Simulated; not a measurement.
β-Ga$_{2}$O$_{3}$, the stable form at ambient conditions, relaxed: C2/m (No. 12), mS20; a = 12.2779 Å, b = 3.0473 Å, c = 5.8104 Å, α = γ = 90.00°, β = 103.72°; Ga 4i (0.090, 0.000, 0.795); Ga 4i (0.159, 0.500, 0.314); O 4i (0.165, 0.000, 0.110); O 4i (0.173, 0.000, 0.563); O 4i (0.496, 0.000, 0.256). All values below come from PBEsol (plane waves to 420 eV, PAW, scalar-relativistic). Element references, the lowest calculated here: Ga (Cmce), O (C2/m, ferromagnetic, forced by one molecule a cell; α-O2 is antiferromagnetic); gases are represented by their molecular solids.

Question: What formation energy of this C2/m form of Ga2O3 from the elements does PBEsol give?

Answer: -1.93 eV/atom.

Static energies, no anion corrections, no zero-point energy. Values are rounded to 0.01 eV/atom. The compounds carry no spin polarisation.
